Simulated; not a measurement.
KNbO3:
```
KNbO3
1.0
    3.99265     0.00000     0.00000
    0.00000     3.99265     0.00000
    0.00000     0.00000     4.22304
Nb O K
1 3 1
Cartesian
  1.99632   1.99632   2.07336
  1.99632   1.99632   0.23972
  1.99632   0.00000   2.29241
  0.00000   1.99632   2.29241
  0.00000   0.00000   0.03633
```

Relaxed with PBE.

Problem. Tabulate the valence density and the electron localisation function along the shortest Nb–K contact (3.48 Å), the unnamed program at the PBE level (PAW).

Solution. 

| distance from Nb (Å) | density (e/Å³) | ELF |
|---|---|---|
| 0.35 | 5.28 | 0.64 |
| 0.52 | 4.22 | 0.80 |
| 0.70 | 2.37 | 0.75 |
| 0.87 | 1.00 | 0.47 |
| 1.04 | 0.39 | 0.16 |
| 1.22 | 0.19 | 0.07 |
| 1.39 | 0.12 | 0.07 |
| 1.57 | 0.09 | 0.06 |
| 1.74 | 0.07 | 0.04 |
| 1.91 | 0.06 | 0.02 |
| 2.09 | 0.08 | 0.04 |
| 2.26 | 0.15 | 0.19 |
| 2.44 | 0.35 | 0.61 |
| 2.61 | 0.84 | 0.82 |
| 2.79 | 1.79 | 0.88 |
| 2.96 | 3.06 | 0.86 |
| 3.13 | 4.01 | 0.78 |

The density is the valence pseudo-density with augmentation charge, so density and ELF within about 1 Å of a nucleus are not all-electron values.

Space group P4mm. This is a known high-temperature phase of the composition, computed here at zero pressure and temperature. The PBE relaxation kept the symmetry of its start. At this level the phase is dynamically unstable (imaginary phonons). No spin polarisation was allowed.

Potentials: the later of the program's two PAW sets.
